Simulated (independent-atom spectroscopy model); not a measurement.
## Ni₅Ge₃: neutron scattering length density

Material: Ni₅Ge₃, density 8.556 g/cm³ (from a DFT-relaxed cell). Computed from tabulated neutron scattering lengths and cross sections; absorption goes as the wavelength, and magnetic scattering is left out.

Wavelength 6 Å.

| Item | Value |
| --- | --- |
| Scattering length density | 7.67 × 10⁻⁶ Å⁻² |
| Critical q | 0.0196 Å⁻¹ |
| Absorption coefficient | 0.977 cm⁻¹ |
| Incoherent coefficient | 0.267 cm⁻¹ |
| N × coherent cross section (no crystal structure) | 0.925 cm⁻¹ |
| 1/e length, absorption and incoherent | 8.03 mm |
| X-ray scattering length density at Cu Kα (rₑNΣf₁, Henke) | 61.8 × 10⁻⁶ Å⁻² |
